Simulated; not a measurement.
This cell of KNbO3 (tetragonal-perovskite type, space group P4mm) is off equilibrium:

```yaml
crystal:
  lattice:
    - [3.97534, 0.00000, 0.00000]
    - [0.00000, 3.97534, 0.00000]
    - [0.00000, 0.00000, 4.10753]
  atoms:
    - { symbol: Nb, position: [0.50000, 0.50000, 0.45237] }
    - { symbol: K, position: [0.00000, 0.00000, 0.93526] }
    - { symbol: O, position: [0.50000, 0.50000, 0.90159] }
    - { symbol: O, position: [0.50000, 0.00000, 0.40839] }
    - { symbol: O, position: [0.00711, 0.50711, 0.40839] }
```

Level of theory: r2SCAN (plane waves to 500 eV, PAW, scalar-relativistic). k mesh 7×7×7 (Γ-centred), Fermi-Dirac smearing 0.05 eV. Energies are smeared free energies. Compression counts positive. KNbO3 is run without spin polarisation. KNbO3 was relaxed with its symmetry unable to fall. This is a high-temperature form of KNbO3.

Q: Predict the force on every atom, in eV/Å.

A: 
```csv
atom,Fx,Fy,Fz
Nb1,-0.063,-0.019,-0.004
K2,0.021,0.012,-0.001
O3,0.126,-0.017,0.007
O4,0.159,0.159,0.000
O5,-0.243,-0.136,-0.001
```

Q: In it atom 5 sits (0.028, 0.028, 0.000) Å away from its relaxed site. What is its energy relative to the relaxed cell?

A: 5.3 meV/cell.

(For displaced atoms, the force is minus the slope of the energy, and its curvature is a force constant, which sets phonon frequencies.)
